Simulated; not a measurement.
In the unnamed program at the PBEsol level (PAW), Pb in the hcp (Mg type) structure (P6_3/mmc) relaxes to a = 3.444 Å, c = 5.859 Å. Pb has 12 nearest neighbours from 3.44 Å (anticuboctahedral).

Electronic character: metallic (no gap). Gap from PBEsol with spin–orbit coupling: none (metallic).

The bulk modulus is 46.4 GPa. The relaxed-ion elastic constants in GPa are C11 = 69.5, C12 = 43.0, C13 = 31.6, C33 = 60.7, C44 = 8.2. The elastic constants imply a Debye temperature near 109 K. The highest mode at Γ lies at 7.6 meV.

The first step of the workflow began from a Materials Project structure, measured or hypothetical; the Crystallography Open Database files this formula in space group No. 194, but the cells were not matched. It is not the phase usual at ambient conditions (space group No. 225). The PBEsol relaxation kept the symmetry of its start; of distortions, only those at the zone centre were tested. As this level gives no gap, shear constants depend on the k-mesh and smearing (Fermi–Dirac, 0.1 eV here). Axis ratios of metals converge slowly with the k-mesh, so a and c are less sure than the volume. On the denser mesh and wider smearing of the elastic run this cell carries a stress of 1.0 GPa. Spin–orbit coupling is left out wherever it is not named.

Potentials: the later of the program's two PAW sets.
